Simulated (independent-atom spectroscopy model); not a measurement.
X-ray reflectivity of WO₃ / Si

Calculated: specular X-ray reflectivity by Parratt recursion with Névot-Croce roughness and Henke factors; no beam divergence or background; θ is the grazing angle of incidence, not 2θ. Photon energy 8047.8 eV; layers from the top.

```csv
layer,density (g/cm³),thickness (nm),roughness of its top (nm)
WO₃,6.8,36,0.72
Si,2.33,substrate,0.35
```

(θ (°), log₁₀ R): (0.080, -0.01), (0.110, -0.02), (0.140, -0.03), (0.170, -0.03), (0.200, -0.04), (0.230, -0.05), (0.260, -0.07), (0.290, -0.09), (0.320, -0.15), (0.350, -0.51), (0.380, -0.72), (0.410, -1.34), (0.440, -1.25), (0.470, -1.35), (0.500, -2.18), (0.530, -1.67), (0.560, -1.74), (0.590, -2.57), (0.620, -2.20), (0.650, -2.01), (0.680, -2.51), (0.710, -3.02), (0.740, -2.38), (0.770, -2.46), (0.800, -3.30), (0.830, -3.06), (0.860, -2.66), (0.890, -2.91), (0.920, -4.07), (0.950, -3.20), (0.980, -2.95), (1.010, -3.32), (1.040, -4.67), (1.070, -3.40), (1.100, -3.24), (1.130, -3.71), (1.160, -4.92), (1.190, -3.62), (1.220, -3.51), (1.250, -4.05), (1.280, -5.04), (1.310, -3.84), (1.340, -3.77), (1.370, -4.36), (1.400, -5.14), (1.430, -4.07), (1.460, -4.02), (1.490, -4.62), (1.520, -5.24), (1.550, -4.29), (1.580, -4.25), (1.610, -4.84), (1.640, -5.34), (1.670, -4.51), (1.700, -4.47), (1.730, -5.02), (1.760, -5.44), (1.790, -4.73), (1.820, -4.69), (1.850, -5.17)

The reflectivity stays below one half from 0.35° on. Away from its ends the grid shows 13 minima deeper than 0.02 in log₁₀ R, and log₁₀ R is -5.2 at 1.85°.
